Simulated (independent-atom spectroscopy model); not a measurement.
**X-ray reflectivity of LiF / CdTe / SrTiO₃ / SiO₂ / Si**

Simulated: specular X-ray reflectivity by Parratt recursion with Névot-Croce roughness and Henke factors; no beam divergence or background; θ is the grazing angle of incidence, not 2θ. Photon energy 8047.8 eV; layers from the top.

```
 layer  density (g/cm³)  thickness (nm)  roughness of its top (nm)
   LiF              2.5            2.02                       0.42
  CdTe             5.35            8.61                       0.67
SrTiO₃              4.7            1.73                       0.58
  SiO₂             2.04            48.2                       0.15
    Si             2.33       substrate                       0.82
```

(θ (°), log₁₀ R): (0.070, -0.02), (0.090, -0.02), (0.110, -0.03), (0.130, -0.03), (0.150, -0.04), (0.170, -0.05), (0.190, -0.06), (0.210, -0.09), (0.230, -0.14), (0.250, -0.19), (0.270, -0.25), (0.290, -0.34), (0.310, -0.41), (0.330, -0.54), (0.350, -0.69), (0.370, -0.82), (0.390, -1.03), (0.410, -1.30), (0.430, -1.52), (0.450, -1.82), (0.470, -2.29), (0.490, -2.51), (0.510, -2.62), (0.530, -2.62), (0.550, -2.38), (0.570, -2.28), (0.590, -2.31), (0.610, -2.28), (0.630, -2.26), (0.650, -2.34), (0.670, -2.47), (0.690, -2.54), (0.710, -2.65), (0.730, -2.88), (0.750, -3.16), (0.770, -3.38), (0.790, -3.73), (0.810, -4.68), (0.830, -5.06), (0.850, -4.41)

The reflectivity stays below one half from 0.29° on. Away from its ends the grid shows 3 minima deeper than 0.02 in log₁₀ R, and log₁₀ R is -4.4 at 0.85°. Above the critical angle this step would barely resolve the fastest fringes.
